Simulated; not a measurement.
## Energy landscape of Y

3 relaxations of Y ended in 3 distinct structures. Calculation: r2SCAN (plane waves to 500 eV, PAW, scalar-relativistic).

| # | space group | Pearson | type | E − E(lowest) (eV/atom) | V (Å³/atom) | coordination | runs ending here |
|---|---|---|---|---|---|---|---|
| 1 | P6₃/mmc | hP2 | hcp (Mg type) | 0.00 | 33.46 | Y 12 (anticuboctahedral) | 1 |
| 2 | Fm-3m | cF4 | fcc (Cu type) | 0.05 | 33.20 | Y 12 (cuboctahedral)+6 | 1 |
| 3 | Im-3m | cI2 | bcc (W type) | 0.10 | 33.62 | Y 8 (cubic)+6 | 1 |

Coordination numbers (neighbours up to the widest gap in distance over summed covalent radii, below 1.35; n+m marks a second, longer set). All are gapless at this level. P6₃/mmc, hP2, hcp (Mg type) is the lowest among the structures calculated here.

Y is modelled in the hexagonal space group P6₃/mmc (No. 194), the hcp (Mg type) structure, Pearson symbol hP2. Conventional cell: a = 3.6826 Å, b = 3.6826 Å, c = 5.6985 Å, α = 90.00°, β = 90.00°, γ = 120.00°. Y on 2d has 12 Y at 3.555–3.683 Å (anticuboctahedral). (Neighbours: up to the widest gap in distance over summed covalent radii, below 1.35, at either atom.)

Each run could gain symmetry but not lose that of its start, so entries can be saddle points. From databases, or of a type measured for this composition: P6₃/mmc, hP2, hcp (Mg type); Fm-3m, cF4, fcc (Cu type). Im-3m, cI2, bcc (W type) was made by substitution; it is the structure of yttrium's high-temperature phase, stable only below the melting point at high temperature. Energies are at zero temperature and pressure, without zero-point motion. No spin polarisation in the result.
